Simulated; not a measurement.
A starting guess for MgZn₃O₄:

```xyz
32
Lattice="5.9975 3.4627 0.0000 -5.9975 3.4627 0.0000 0.0000 0.0000 8.6904" Properties=species:S:1:pos:R:3 pbc="T T T"
Zn    -0.9996     1.7313     5.4315
Zn     3.9984     3.4627     7.6041
O     -0.9996     1.7313     7.6041
O      3.9984     3.4627     1.0863
Zn    -0.9996     1.7313     1.0863
Mg     3.9984     3.4627     3.2589
O     -0.9996     1.7313     3.2589
O      3.9984     3.4627     5.4315
Zn     1.9992     3.4627     5.4315
Zn     0.9996     1.7313     7.6041
O      1.9992     3.4627     7.6041
O      0.9996     1.7313     1.0863
Zn     1.9992     3.4627     1.0863
Zn     0.9996     1.7313     3.2589
O      1.9992     3.4627     3.2589
O      0.9996     1.7313     5.4315
Zn    -0.9996     5.1940     5.4315
Zn    -1.9992     3.4627     7.6041
O     -0.9996     5.1940     7.6041
O     -1.9992     3.4627     1.0863
Mg    -0.9996     5.1940     1.0863
Zn    -1.9992     3.4627     3.2589
O     -0.9996     5.1940     3.2589
O     -1.9992     3.4627     5.4315
Mg    -3.9984     3.4627     5.4315
Mg     0.9996     5.1940     7.6041
O     -3.9984     3.4627     7.6041
O      0.9996     5.1940     1.0863
Zn    -3.9984     3.4627     1.0863
Zn     0.9996     5.1940     3.2589
O     -3.9984     3.4627     3.2589
O      0.9996     5.1940     5.4315
```

Task: What pressure and largest force component does r²SCAN in a plane-wave PAW code find here?

Result: -0.8 GPa and 0.41 eV/Å.

Task: Cell and atoms are relaxed under the start's symmetry. What changes?

Result: The volume shrinks by 0.4 % and the energy changes by -4 meV/atom; space group C2. Structure at the end of this first relaxation, on a coarse k-mesh:
```xyz
32
Lattice="5.9518 3.4344 -0.0008 -5.9518 3.4344 0.0008 -0.0012 0.0000 8.7902" Properties=species:S:1:pos:R:3 pbc="T T T"
Zn    -0.9842     1.7290     5.4938
Zn     3.9636     3.4243     7.6912
O     -0.9979     1.7069     7.6913
O      3.9656     3.4327     1.1677
Zn    -1.0039     1.7137     1.0993
Mg     3.9652     3.4411     3.2978
O     -0.9914     1.7220     3.2971
O      3.9728     3.4245     5.4246
Zn     1.9711     3.4342     5.4940
Zn     1.0027     1.7137     7.6909
O      1.9979     3.4294     7.6908
O      0.9967     1.7069     1.0990
Zn     1.9907     3.4419     1.0982
Zn     0.9830     1.7290     3.2965
O      1.9739     3.4470     3.2969
O      0.9902     1.7220     5.4932
Zn    -0.9856     5.1436     5.4948
Zn    -1.9919     3.4419     7.6920
O     -0.9970     5.1588     7.7623
O     -1.9991     3.4294     1.0995
Mg    -0.9964     5.1479     1.0989
Zn    -1.9723     3.4342     3.2962
O     -0.9813     5.1534     3.2259
O     -1.9751     3.4470     5.4933
Mg    -3.9664     3.4411     5.4925
Mg     0.9952     5.1479     7.6914
O     -3.9668     3.4327     7.6225
O      0.9958     5.1588     1.0279
Zn    -3.9648     3.4243     1.0991
Zn     0.9844     5.1436     3.2954
O     -3.9740     3.4245     3.3656
O      0.9801     5.1534     5.5643
```

The start of the workflow was typed in or built on a structure type; neither database checked (COD, Materials Project) lists it. Its standing as an ambient phase is unchecked. The r²SCAN relaxation kept the symmetry of its start; whether a distortion lowers the energy is not shown.

Potentials: the later of the program's two PAW sets.
